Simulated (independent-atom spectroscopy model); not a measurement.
# Ion backscattering of Ta₆Ga₅

Material: Ta₆Ga₅, density 12.577 g/cm³ (from a DFT-relaxed cell). Calculated for a thin film: kinematic factor at the mean atomic weight, Rutherford cross section in the laboratory frame with L'Ecuyer screening, area = atoms × cross section. Energy loss, isotope splitting and nuclear resonances are left out, resolution is ideal, and atoms about as light as the ion give no peak.

Input settings:

```yaml
task: "rbs"
elements: ["Ta", "Ga"]
counts: [6, 5]
density: 12.577   # g/cm^3
ion: "H"
ion_energy: 0.2   # MeV
scattering_angle: 160   # deg
```

Conditions: 0.2 MeV ¹H ions, scattering angle 160°.

```
energy (keV)  assignment  relative intensity  kinematic factor  cross section (b/sr)
       189.1          Ga                15.9            0.9455                  32.3
       195.7          Ta               100.0            0.9786                   170
```

Question: How do the shares of the listed intensity compare with the atomic fractions?

Answer: Ta: 86.3 % of the intensity, 54.5 % of the atoms; Ga: 13.7 % of the intensity, 45.5 % of the atoms. The Rutherford cross section grows roughly as Z².
